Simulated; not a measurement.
All numbers below come from DFT PBE, scalar-relativistic, plane waves, PAW. Settings: cutoff 420 eV, Γ-centred meshes spaced at most about 0.3 Å⁻¹, and about 0.25 Å⁻¹ or finer for metals (2π included), Gaussian smearing. No spin polarisation.

These are static total energies at zero pressure.

Two forms of Li2Zn were relaxed alike.

A.

Space group Fd-3m:1 (No. 227). a = 7.201 Å, b = 7.201 Å, c = 7.201 Å, α = 90.00°, β = 90.00°, γ = 90.00°
```csv
atom,site,symmetry,x,y,z
Li,16c,.-3m,0.1250,0.1250,0.1250
Zn,8b,-43m,0.0000,0.0000,0.5000
```

B.

Space group R3m:H (No. 160). a = 2.857 Å, b = 2.857 Å, c = 21.238 Å, α = 90.00°, β = 90.00°, γ = 120.00°
```tsv
atom	site	symmetry	x	y	z
Li	3a	3m	0.0000	0.0000	0.2268
Li	3a	3m	0.3333	0.6667	0.1066
Zn	3a	3m	0.6667	0.3333	0.3333
```

Problem. Which form is favoured at zero pressure, and by what margin per atom?

Solution. B is lower, by 104 meV/atom. Counting all near atoms (those within 1.25 times the shortest distance at each site; a plus sign parts nearer from farther groups), A has Li 6+6, Zn 16 and B has Li 12, Zn 12. The lower one is the more open, so pressure narrows the difference. Both come from invented guesses.

Cells relaxed within their symmetry can be saddle points.
